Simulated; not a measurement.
An input:

Input:
```yaml
crystal:
  lattice:
    - [7.0862790358, 0.0, 0.0]
    - [0.0, 7.0862790358, 0.0]
    - [0.0, 0.0, 7.0862790358]
  atoms:
    - { symbol: Ga, position: [0.25, 0.0, 0.5] }
    - { symbol: Ga, position: [0.5, 0.25, 0.0] }
    - { symbol: Ga, position: [0.5, 0.75, 0.0] }
    - { symbol: Ga, position: [0.75, 0.0, 0.5] }
    - { symbol: Ga, position: [0.0, 0.5, 0.75] }
    - { symbol: Ga, position: [0.0, 0.5, 0.25] }
    - { symbol: As, position: [0.25, 0.5, 0.0] }
    - { symbol: As, position: [0.0, 0.25, 0.5] }
    - { symbol: As, position: [0.0, 0.75, 0.5] }
    - { symbol: As, position: [0.75, 0.5, 0.0] }
    - { symbol: As, position: [0.5, 0.0, 0.75] }
    - { symbol: As, position: [0.5, 0.0, 0.25] }
kpoints:
  mp_grid: { grid: [6, 6, 6] }
  band_path:
    path:
      - [[0.0, 0.0, 0.0], [0.0, 0.5, 0.0], [0.5, 0.5, 0.0], [0.0, 0.0, 0.0], [0.5, 0.5, 0.5], [0.0, 0.5, 0.0]]  # Γ-X-M-Γ-R-X
      - [[0.5, 0.5, 0.5], [0.5, 0.5, 0.0]]  # R-M
    npoints: 18
basis: { xc_grid: 2 }
hamiltonian:
  xc: pbe
  pseudopotentials: { kind: paw }
scf:
  n_extra_bands: 24
  convergence: { dr2_threshold: 0.0000000001 }
  occupations: { method: gaussian, width: 0.05 }
checkpoint: { write: metal.run }
output:
  forces: true
  stress: true
  eigenvalues: true
  cutoff_correction: 700 eV
  dos:
    e_range: [-15.0, 12.0]
    de: 0.05
    nscf_kmesh: { grid: [9, 9, 9] }
    projected: { site_lists: { cell: [As, Ga] } }
```

**Question.** How many symmetry operations and irreducible k-points will the run report?

**Answer.** 48 operations, 20 of 216 k-points.

**Question.** With a cutoff of 420 eV, how many plane waves at Γ?

**Answer.** 6979.

It took around 4 core-minutes (rough) on shared server cores.

Space group Pm-3n. The start of the workflow was typed in or built on a structure type; neither database checked (COD, Materials Project) lists it. It is not the phase usual at ambient conditions (space group No. 216). The PBE relaxation kept the symmetry of its start; whether a distortion lowers the energy is not shown. The volume moved by 27 % from the start of the relaxation.

Potentials: the later of the program's two PAW sets.

The program is a plane-wave DFT code.
